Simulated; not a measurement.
Q: ZrS in space group P4/nmm (No. 129; Zr on 2c, S on 2c) is relaxed with r²SCAN in a plane-wave PAW code. What lattice parameters of the conventional cell result?

A: a = 3.601 Å, c = 5.556 Å.

Q: Give the free coordinates with the occupied sites.

A: In one choice of origin and axes:

```json
[
 {"atom": "Zr", "site": "2c", "symmetry": "4mm", "x": "0.5000", "y": "0.0000", "z": "0.1861"},
 {"atom": "S", "site": "2c", "symmetry": "4mm", "x": "0.0000", "y": "0.5000", "z": "0.2961"}
]
```

Q: Is it a metal or does it have a gap at this level?

A: No gap at this level.

The workflow started from a Materials Project entry (that database holds measured and hypothetical structures alike); the Crystallography Open Database files this formula in space group No. 129, but the cells were not matched. Whether it is the stable phase at ambient conditions was not checked. The r²SCAN relaxation kept the symmetry of its start; whether a distortion lowers the energy is not shown. The run is not spin-polarised. Scalar-relativistic: spin–orbit coupling is off unless named, which matters more the heavier the elements.

Potentials: the earlier of the program's two PAW sets.
